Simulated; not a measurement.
# HfH2: a bulk modulus from differences

The cell was found by a structure search, and a cell as deposited in COD relaxes into it.

These are results of DFT PBE, scalar-relativistic, plane waves, PAW, not measurements. Plane waves to 420 eV, a 14×14×14 mesh through Γ for the 3-atom cell and 0.10 eV Gaussian smearing; no spin polarisation.

```xyz
3
Lattice="-1.7470 1.7470 2.1502 1.7470 -1.7470 2.1502 1.7470 1.7470 -2.1502" Properties=species:S:1:pos:R:3 pbc="T T T"
Hf    0.0000    0.0000    0.0000
H     0.0000    1.7470    1.0751
H     1.7470    0.0000    1.0751
```

The cell was set to several volumes, with shape and atoms relaxed at each where symmetry leaves them free. Pressure is positive in compression, and energies count from the lowest row. No row has a gap on its mesh.

```tsv
row	V (Å³/atom)	P (GPa)	ΔE (meV/atom)
1	7.700	23.19	68.8
2	7.962	16.13	36.7
3	8.225	?	?
4	8.487	4.63	3.7
5	8.750	0.00	0.0
6	9.012	-4.00	3.4
7	9.275	-7.49	13.0
8	9.625	-11.42	33.8
```

Question: Find B = −V·ΔP/ΔV from rows 4 and 6 and from rows 1 and 2, and from the two its slope B′ and its value B0 at zero pressure.

Answer: Rows 4 and 6 give −(8.487 + 9.012)/2 × (-4.00 − (4.63))/(9.012 − 8.487) = 143.8 GPa at a mean pressure of 0.31 GPa. Rows 1 and 2 give −(7.700 + 7.962)/2 × (16.13 − (23.19))/(7.962 − 7.700) = 211.0 GPa at a mean pressure of 19.66 GPa. So B′ = (211.0 − 143.8)/(19.66 − (0.31)) = 3.47 and B0 = 143.8 − 3.47 × (0.31) = 142.7 GPa. A third-order Birch–Murnaghan fit to all the energies gives B0 = 143.6 GPa and B′ = 3.7.

Question: Estimate the pressure and energy of row 3.

Answer: From row 5, V0 = 8.750 × (1 + (0.00)/142.7) = 8.750 Å³/atom. Murnaghan's form P = (B0/B′)·[(V0/V)^B′ − 1] gives (142.7/3.47) × [(8.750/8.225)^3.47 − 1] = 9.85 GPa; the computed pressure is 9.97 GPa, so the estimate is off by -0.12 GPa. The work of compression from row 4, with the mean of the two pressures, gives ΔE = 3.7 + (9.85 + 4.63)/2 × (8.487 − 8.225)/160.2 × 1000 = 15.5 meV/atom (1 eV/Å³ = 160.2 GPa); the computed value is 15.5 meV/atom.

Spin–orbit coupling, which can matter for Hf, is left out. All volumes keep the k mesh of the relaxed cell. A later test with randomly moved atoms came back to the same energy, though modes that don't fit the test's cell weren't probed.

Wall time of the runs with 3 atoms in the input, where recorded: PBE fixed-volume relaxation (7 runs), 23 to 35 s each; PBE cell relaxation (3 runs), 12 to 38 s each. They ran on one thread of Intel Xeon Platinum 8259CL (Skylake/Cascade Lake). Launch command: `dft run input.yaml --threads 1 --pin off --max-ram 2560MiB --backend cpu --events-out ev --progress --plain --runs-dir out`. The times give a sense of scale, and aren't a controlled comparison. The hosts were shared with other jobs. The program was a development build.
